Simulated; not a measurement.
CaS:
```xyz
4
Lattice="4.6898 0.0000 0.0000 -2.3449 4.0615 0.0000 0.0000 0.0000 32.0000" Properties=species:S:1:pos:R:3 pbc="T T F"
Ca     0.0000     2.7076    14.6891
S      2.3449     1.3538    14.5180
S      0.0000     2.7076    17.4820
Ca     2.3449     1.3538    17.3109
```
Free-standing layer in the xy plane with vacuum along z and no interaction between images.

Relaxed with PBE. Special points in fractions of this cell's reciprocal vectors: Γ (0.000, 0.000, 0.000); M (0.500, 0.000, 0.000); K (0.333, 0.333, 0.000).

Problem. List the band energies nearest the valence-band maximum at these points for plane-wave PAW PBE.

Solution. In eV from the valence-band maximum; about four levels below and three above (degenerate sets whole), none deeper than 8.9 eV; points with the same levels are listed once.

| k | below | above |
|---|---|---|
| Γ | -0.58 -0.58 -0.46 -0.46 -0.08 | 3.73 4.68 4.91 |
| M | -0.40 -0.20 -0.15 -0.03 | 4.30 4.69 4.84 |
| K | -0.80 -0.23 -0.11 -0.11 | 3.82 4.22 4.89 |

Space group P-3m1. The layer was typed in or built on a layer type; whether it exists free-standing was not checked. Symmetry was held in the PBE relaxation; whether a distortion lowers the energy is not shown.

Potentials: the later of the program's two PAW sets.
